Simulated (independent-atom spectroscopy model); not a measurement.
**Ca₃PbO: calculated X-ray and electron spectroscopy data**

Density 5.008 g/cm³ (from a cell in the Crystallography Open Database); formula mass 343 g/mol; mass fractions Ca 35.0 %, Pb 60.3 %, O 4.7 %.

**Electron backscattering and penetration.** Monte Carlo simulation with 6000 electron tracks, free-atom Dirac elastic cross sections and the Joy-Luo stopping power; no straggling, secondaries or channelling.

Beam tilt 0° from the normal.

```csv
beam (keV),backscatter coefficient,mean exit energy / beam energy,depth holding 99 % of tracks (nm),median deposition depth (nm),radius holding 90 % of exits (nm)
7,0.35,0.72,370,110,180
10,0.37,0.72,620,190,320
15,0.37,0.73,1200,360,620
```

**Microprobe k-ratios.** k-ratios are calculated against notional pure-element standards by Monte Carlo with 8000 tracks; absorption is included, secondary fluorescence is not, and H to Be give no line. Absorption of lines under 1 keV comes from tables that are poor there, so their k-ratios are uncertain by tens of per cent; lines near an edge of the matrix are ill-defined too.

Beam 15 keV at normal incidence, take-off angle 40°.

| line | mass share (%) | k-ratio | k / mass fraction | escaping fraction | mean depth (nm) |
| --- | --- | --- | --- | --- | --- |
| Ca Kα | 35.0 | 0.352 | 1.01 | 0.81 | 310 |
| Pb Mα | 60.3 | 0.537 | 0.89 | 0.83 | 340 |
| O Kα | 4.7 | 0.0114 | 0.24 | 0.12 | 380 |

Cost: of two timed runs behind this (inputs of 5 atoms), the shorter took 0.61 s of wall time and the longer 1.1 s, on one thread of Intel Xeon at 2.6 GHz (Ice Lake). The hosts were shared, so the times are rough.
